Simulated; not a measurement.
## ReO3-type ThS₃

The computed numbers are results of PBEsol, scalar-relativistic (no spin polarisation) in a plane-wave PAW code at 420 eV, 6×6×6 k-mesh, Gaussian smearing of 0.05 eV; PAW files: the program's generated set soft_2.

Space group Pm-3m (No. 221). a = 5.507 Å, b = 5.507 Å, c = 5.507 Å, α = 90.00°, β = 90.00°, γ = 90.00°
```
atom  site  symmetry       x       y       z
  Th    1a      m-3m  0.0000  0.0000  0.0000
   S    3d    4/mm.m  0.5000  0.0000  0.0000
```

The cell came from substitution into a structure type; no database entry of this phase was matched, which doesn't show that none exists. The ideal cubic cell shuts out tilts of the octahedra, which such structures often take.

At this volume the pressure is -1.6 GPa, so the search was stopped short, and this level's equilibrium lies at a smaller volume.

The run used a cell of 4 atoms; the mesh refers to it.

* Volume: 41.75 Å³/atom
* Band gap: zero (metallic)
* f electrons (orthogonalised atomic orbitals): Th 0.72

Question: Estimate the density of states at the Fermi level at this level of theory (PBEsol).

Answer: 1.2 states/(eV·atom).

A formal count (Th⁴⁺, S²⁻) falls 2 electrons a formula unit short of closing the anions' shells, so the anion bands keep holes, which fits the metal found.

For elements this heavy, spin–orbit coupling would shift levels and gaps; it isn't included here.

The PBEsol single point behind this (4 atoms in its input) took 6.4 s on 4 threads (processor not recorded). The program was a development build.
